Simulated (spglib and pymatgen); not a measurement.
**CdH2O2 in P-3m1**

Space group P-3m1 (No. 164); a = b = 3.516 Å, c = 4.643 Å, α = β = 90.00°, γ = 120.00°

```json
[
 {"atom": "Cd", "site": "1a", "symmetry": "-3m.", "x": "0.0000", "y": "0.0000", "z": "0.0000"},
 {"atom": "H", "site": "2d", "symmetry": "3m.", "x": "0.3333", "y": "0.6667", "z": "0.4490"},
 {"atom": "O", "site": "2d", "symmetry": "3m.", "x": "0.3333", "y": "0.6667", "z": "0.2406"}
]
```

Problem. Do the factor-group analysis of the Γ-point phonons.

Solution. Point group -3m, 5 atoms in the primitive cell, 15 modes. Γ = 2A1g + 2Eg + 3A2u + 3Eu. Acoustic: A2u + Eu. IR active: 2A2u + 2Eu. Raman active: 2A1g + 2Eg. Silent: none. (Labels as in phonopy's character tables, standard setting.)

Structure: Materials Project mp-625548, relaxed with DFT. By spglib and pymatgen, symprec 0.01 Å.
